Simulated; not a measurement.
Input:

Y2Co3Si5:
```
Y2Co3Si5
1.0
    5.35336     5.67715     0.00000
   -5.35336     5.67715     0.00000
   -2.64179     0.00000     4.81503
Y Co Si
4 6 10
Direct
  0.86940   0.40078   0.73627
  0.13060   0.59922   0.26373
  0.40078   0.86940   0.76373
  0.59922   0.13060   0.23627
  0.26253   0.46213   0.87338
  0.73747   0.53787   0.12662
  0.46213   0.26253   0.62662
  0.53787   0.73747   0.37338
  0.00403   0.00403   0.75000
  0.99597   0.99597   0.25000
  0.06103   0.73925   0.66329
  0.93897   0.26075   0.33671
  0.73925   0.06103   0.83671
  0.26075   0.93897   0.16329
  0.21628   0.21628   0.75000
  0.78372   0.78372   0.25000
  0.51141   0.51141   0.75000
  0.48859   0.48859   0.25000
  0.76833   0.76833   0.75000
  0.23167   0.23167   0.25000
```
The run is spin-polarised; directions of the spins, atom by atom: 0 0 0 0 ↓ ↓ ↓ ↓ ↓ ↓ 0 0 0 0 0 0 0 0 0 0 (the first four Co atoms carry only about 0.17 μB each, the last two about 0.6 μB).

This is the r²SCAN-relaxed structure.

Question: All from DFT-r²SCAN with PAW potentials, unless another level is named. Estimate the electronic character.

Answer: metallic (no gap).

Question: Next, the formation energy from the elements (no fitted shifts)?

Answer: -0.72 eV/atom.

Question: Give the density of states at the Fermi level.

Answer: 0.38 states/eV per atom (mean over ±0.08 eV).

Space group C2/c. The first step of the workflow began from a Materials Project structure, measured or hypothetical; the Crystallography Open Database copy checked does not list it. Whether it is the stable phase at ambient conditions was not checked. The r²SCAN relaxation kept the symmetry of its start; whether a distortion lowers the energy is not shown. Spin order of the final state: ferromagnetic, chosen from 3 collinear starts compared on coarse meshes (ties went to the first, and starts can fall back to one state), not a proven ground state. Other orbital occupations within this spin state were not tried. The references are the lowest solids computed at this level, not always the standard phases. Scalar-relativistic: spin–orbit coupling is off unless named, which matters more the heavier the elements.

Potentials: the later of the program's two PAW sets.
